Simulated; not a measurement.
Ge started on a Sn site and an I vacancy, 6.88 Å apart on the ideal sites in cubic perovskite CsSnI3, 39 atoms, charge +1

All numbers come from an electronic-structure code (PAW, plane waves, no spin–orbit coupling) at the single k point (¼, ¼, ¼) without its symmetry partners. The atoms were relaxed with PBEsol in a fixed cell; other functionals are single points on those atoms unless said otherwise. The valence top and gap of the host come from its small cell on a dense mesh, with the band extrema sought between the mesh points, lined up by the mean potential, PBEsol gap 0.15 eV, HSE06 gap 0.52 eV. The charge correction uses an assumed dielectric constant of 30.

Relaxed structure:

```yaml
crystal:
  lattice:
    - [12.31446, 0.00000, 0.00000]
    - [0.00000, 12.31446, 0.00000]
    - [0.00000, 0.00000, 12.31446]
  atoms:
    - { symbol: Cs, position: [0.98185, 0.01605, 0.00247] }
    - { symbol: Cs, position: [0.99978, 0.01745, 0.49933] }
    - { symbol: Cs, position: [0.99737, 0.48321, 0.99818] }
    - { symbol: Cs, position: [0.97827, 0.47323, 0.49150] }
    - { symbol: Cs, position: [0.52645, 0.03119, 0.00098] }
    - { symbol: Cs, position: [0.50531, 0.01379, 0.49854] }
    - { symbol: Cs, position: [0.51337, 0.47163, 0.00178] }
    - { symbol: Cs, position: [0.51540, 0.48597, 0.49809] }
    - { symbol: Ge, position: [0.25685, 0.26292, 0.24363] }
    - { symbol: Sn, position: [0.25280, 0.25390, 0.74504] }
    - { symbol: Sn, position: [0.25103, 0.75635, 0.27137] }
    - { symbol: Sn, position: [0.25253, 0.75065, 0.73181] }
    - { symbol: Sn, position: [0.75615, 0.25124, 0.25018] }
    - { symbol: Sn, position: [0.75297, 0.25121, 0.74893] }
    - { symbol: Sn, position: [0.75547, 0.75131, 0.24902] }
    - { symbol: Sn, position: [0.75512, 0.75094, 0.75106] }
    - { symbol: I, position: [0.25416, 0.23469, 0.01179] }
    - { symbol: I, position: [0.25245, 0.27072, 0.49878] }
    - { symbol: I, position: [0.18004, 0.72664, 0.50150] }
    - { symbol: I, position: [0.75506, 0.25439, 0.99990] }
    - { symbol: I, position: [0.74909, 0.24613, 0.49961] }
    - { symbol: I, position: [0.70281, 0.74921, 0.99995] }
    - { symbol: I, position: [0.79366, 0.75292, 0.49898] }
    - { symbol: I, position: [0.00520, 0.24817, 0.25164] }
    - { symbol: I, position: [0.00252, 0.25147, 0.75024] }
    - { symbol: I, position: [0.00053, 0.74914, 0.20433] }
    - { symbol: I, position: [0.00006, 0.75392, 0.79836] }
    - { symbol: I, position: [0.49344, 0.24875, 0.24975] }
    - { symbol: I, position: [0.50263, 0.25137, 0.75211] }
    - { symbol: I, position: [0.49557, 0.74814, 0.29568] }
    - { symbol: I, position: [0.49634, 0.74857, 0.69831] }
    - { symbol: I, position: [0.24862, 0.99576, 0.27169] }
    - { symbol: I, position: [0.25116, 0.00064, 0.73095] }
    - { symbol: I, position: [0.25082, 0.49003, 0.22723] }
    - { symbol: I, position: [0.25505, 0.50412, 0.77961] }
    - { symbol: I, position: [0.74889, 0.00105, 0.24582] }
    - { symbol: I, position: [0.74930, 0.00120, 0.75329] }
    - { symbol: I, position: [0.74881, 0.50014, 0.25178] }
    - { symbol: I, position: [0.75221, 0.50059, 0.74685] }
```

Chemical potentials μ are those of reference phases of the elements at zero temperature by the same functional (the usual solids, diamond for C, grey Sn, and the molecules H2, N2, O2, F2, Cl2, Br2 and S8).

```tsv
functional	E(defect) − E(host) − Σ nμ + q·E_VBM (eV)	monopole (eV)	alignment (eV)	formation energy at E_F = VBM (eV)	moment (μB)	wall time, shared host
PBEsol	2.69	0.06	-0.34	2.41	0 (no spin)	28 s on NVIDIA GB300 (relaxation)
HSE06	2.76	0.06	-0.33	2.49	0 (no spin)	41 s on NVIDIA GB300
```

(1) How does the monopole term follow by hand for this cubic cell?

All elements are taken at their own reference at once; growth conditions shift these energies, within the limits that competing phases set.

The ideal cubic host may itself distort, and that gain is in these energies.

One k point and a cell of this size can leave errors of several tenths of an eV in such numbers.

## Answers

(1) q²·α·e²/(4πε₀)/(2εL) with the Madelung constant α = 2.837 and e²/4πε₀ = 14.40 eV·Å: 1 × 2.837 × 14.40 / (2 × 30 × 12.314) = 0.06 eV.
